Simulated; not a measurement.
Monolayer V2NTe2 (M2XT2 MXene (fcc sites)-type, P-3m1 in the vacuum cell, 5 atoms) under equal strain ε along x and y, atoms relaxed, plane-wave PAW r²SCAN+D4. Strained cells keep size and symmetry, so buckling is not allowed; words on stability below refer to the unstrained layer.

| ε (%) | tension xx (N/m) |
|---|---|
| -4 | -11.57 |
| -2 | -5.36 |
| 0 | 0.00 |
| 2 | ? |
| 4 | 7.99 |

Question: Fit the shown tensions and predict the withheld one.

Answer: A parabola gives σ = -0.01 + 244.6ε + (-1114)ε² N/m, whose slope estimates C11 + C12. At ε = 0.02 that is 4.44 N/m. The run itself gave 4.48 N/m.

The layer was typed in or built on a layer type; whether it exists free-standing was not checked. Symmetry was held in the r²SCAN+D4 relaxation; its stability against distortions is not shown here. The workflow began spin-polarised and lost its moments; all runs in the table, strained ones included, are without spin polarisation, so moments that strain might bring back are not covered. Spin–orbit coupling is left out wherever it is not named.

Potentials: the later of the program's two PAW sets.
